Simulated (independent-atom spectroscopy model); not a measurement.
Simulated ion backscattering from a thin film (Rutherford cross sections with L'Ecuyer screening, mean atomic weights, no energy loss or resonances); ideal resolution, and atoms about as light as the ion give no peak. Conditions: 2 MeV ⁷Li ions, scattering angle 170°.

Q: Which composition gives this spectrum?

```tsv
energy (keV)	relative intensity
1244	14.3
1340	95.1
1706	100.0
```

In this model the signal per atom, relative to the largest, is 0.143 for the peak at 1244, 0.190 for the peak at 1340, 1.00 for the peak at 1706.

A. Lu₂Ga₈Co
B. Lu₂Ga₉Co₃
C. Lu₂Ga₃Co
D. LuGa₅Co

A: D. Assignments: 1244 Co, 1340 Ga, 1706 Lu. Intensity over signal per atom gives Co 14.3/0.143 ≈ 100, Ga 95.1/0.190 ≈ 500, Lu 100.0/1.00 ≈ 100, in the ratio 1 : 5 : 1.
